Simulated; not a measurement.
# Fields on a plane of TiS2 (CdI2 type)

```xyz
3
Lattice="3.4100 0.0000 0.0000 -1.7050 2.9531 0.0000 0.0000 0.0000 5.7407" Properties=species:S:1:pos:R:3 pbc="T T T"
Ti     0.0000     0.0000     0.0000
S      0.0000     1.9688     1.4060
S      1.7050     0.9844     4.3347
```

The slice is a (0001) plane (indices of the conventional cell) through the point (0.667, 0.333, 0.755) (fractional), spanned by u = [110] and v = [1 -1 0] in vectors of this cell: u (3.41 Å) and v (5.91 Å, at 90° to u). It covers one period; positions are fractions (u, v).

Atoms on it: S at (0.00, 0.00); S at (0.50, 0.50).

Calculation: r2SCAN+rVV10 (plane waves to 500 eV, PAW, scalar-relativistic). k mesh 16×16×8. Inside the PAW spheres the values are not all-electron values, and peaks at nuclei hang on which shells count as valence. TiS2 is run without spin polarisation. TiS2 was relaxed with its symmetry unable to fall.

| v \ u | 0.00 | 0.14 | 0.29 | 0.43 | 0.57 | 0.71 | 0.86 |
|---|---|---|---|---|---|---|---|
| 0.88 | 0.092 | 0.074 | 0.033 | 0.012 | 0.012 | 0.033 | 0.074 |
| 0.75 | 0.009 | 0.009 | 0.012 | 0.017 | 0.017 | 0.012 | 0.009 |
| 0.62 | 0.003 | 0.011 | 0.044 | 0.097 | 0.097 | 0.044 | 0.011 |
| 0.50 | 0.011 | 0.029 | 0.101 | 0.056 | 0.056 | 0.101 | 0.029 |
| 0.38 | 0.010 | 0.020 | 0.053 | 0.089 | 0.089 | 0.053 | 0.020 |
| 0.25 | 0.017 | 0.015 | 0.010 | 0.009 | 0.009 | 0.010 | 0.015 |
| 0.12 | 0.106 | 0.072 | 0.023 | 0.005 | 0.005 | 0.023 | 0.072 |
| 0.00 | 0.004 | 0.116 | 0.058 | 0.015 | 0.015 | 0.058 | 0.116 |

Values: density of the highest valence band (whole band, smooth part) in e/Å³. 

```tsv
v \ u	0.00	0.14	0.29	0.43	0.57	0.71	0.86
0.92	0.017	0.026	0.022	0.028	0.028	0.022	0.026
0.83	0.007	0.010	0.021	0.041	0.041	0.021	0.010
0.75	0.002	0.004	0.014	0.028	0.028	0.014	0.004
0.67	0.001	0.002	0.008	0.019	0.019	0.008	0.002
0.58	0.002	0.003	0.009	0.024	0.024	0.009	0.003
0.50	0.011	0.011	0.020	0.011	0.011	0.020	0.011
0.42	0.030	0.024	0.023	0.021	0.021	0.023	0.024
0.33	0.045	0.031	0.014	0.008	0.008	0.014	0.031
0.25	0.031	0.021	0.008	0.002	0.002	0.008	0.021
0.17	0.022	0.013	0.004	0.001	0.001	0.004	0.013
0.08	0.027	0.016	0.005	0.003	0.003	0.005	0.016
0.00	0.002	0.022	0.014	0.011	0.011	0.014	0.022
```

Values: density of the lowest conduction band (whole band as if filled, smooth part) in e/Å³.
